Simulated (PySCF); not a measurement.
A molecule has these computed properties:

| Item | Value |
|---|---|
| dipole moment (PBE/def2-TZVPD, PySCF; gas phase, geometry B3LYP-D3(BJ)/def2-TZVP) | 0.69 D |
| mean static polarisability (r2SCAN/def2-TZVPD, PySCF; gas phase, geometry B3LYP-D3(BJ)/def2-TZVP) | 65.5 bohr³ |
| highest occupied level (r2SCAN/def2-TZVPD, PySCF; gas phase, geometry B3LYP-D3(BJ)/def2-TZVP) | -5.95 eV |
| mean static polarisability (PBE/def2-TZVPD, PySCF; gas phase, geometry B3LYP-D3(BJ)/def2-TZVP) | 67.6 bohr³ |
| highest occupied level (PBE/def2-TZVPD, PySCF; gas phase, geometry B3LYP-D3(BJ)/def2-TZVP) | -5.70 eV |
| dipole moment (r2SCAN/def2-TZVPD, PySCF; gas phase, geometry B3LYP-D3(BJ)/def2-TZVP) | 0.75 D |
| orbital gap (PBE/def2-TZVPD, PySCF; gas phase, geometry B3LYP-D3(BJ)/def2-TZVP) | 1.93 eV |
| orbital gap (r2SCAN/def2-TZVPD, PySCF; gas phase, geometry B3LYP-D3(BJ)/def2-TZVP) | 2.26 eV |

Question: To which candidate do these values belong?
A) GeI2 (SMILES [I][Ge][I])
B) GeI⁺ (cation, charge +1; connectivity [Ge][I])
C) C2H3I (SMILES C=CI)
D) HISe (SMILES [SeH]I)

Answer: D, HISe (SMILES [SeH]I). The others differ: GeI⁺ (cation, charge +1) has highest occupied level -13.47 eV (r2SCAN/def2-TZVPD, PySCF) and orbital gap 3.67 eV (r2SCAN/def2-TZVPD, PySCF); C2H3I (SMILES C=CI) has orbital gap 4.33 eV (PBE/def2-TZVPD, PySCF) and dipole moment 1.25 D (PBE/def2-TZVPD, PySCF); GeI2 (SMILES [I][Ge][I]) has dipole moment 1.27 D (PBE/def2-TZVPD, PySCF; gas phase, geometry r2SCAN-D4/def2-SVP) and dipole moment 1.37 D (r2SCAN/def2-TZVPD, PySCF; gas phase, geometry B3LYP-D3(BJ)/def2-SVP).
